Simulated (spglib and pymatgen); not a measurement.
Space group R3m, hexagonal axes (No. 160); a = b = 3.7742 Å, c = 26.1141 Å, α = β = 90.00°, γ = 120.00°

```tsv
atom	site	symmetry	x	y	z
Ga	3a	3m	0.0000	0.0000	0.9532
Ga	3a	3m	0.0000	0.0000	0.0465
Se	3a	3m	0.0000	0.0000	0.2423
Se	3a	3m	0.0000	0.0000	0.4240
```

Question: Do the factor-group analysis of the Γ-point phonons.

Answer: Point group 3m, 4 atoms in the primitive cell, 12 modes. Γ = 4A1 + 4E. Acoustic: A1 + E. IR active: 3A1 + 3E. Raman active: 3A1 + 3E. Silent: none. (Labels as in phonopy's character tables, standard setting.)

The structure is the DFT-relaxed one (GGA, GGA+U or r2SCAN) of Materials Project entry mp-11342. Worked out with spglib and pymatgen to 0.01 Å.
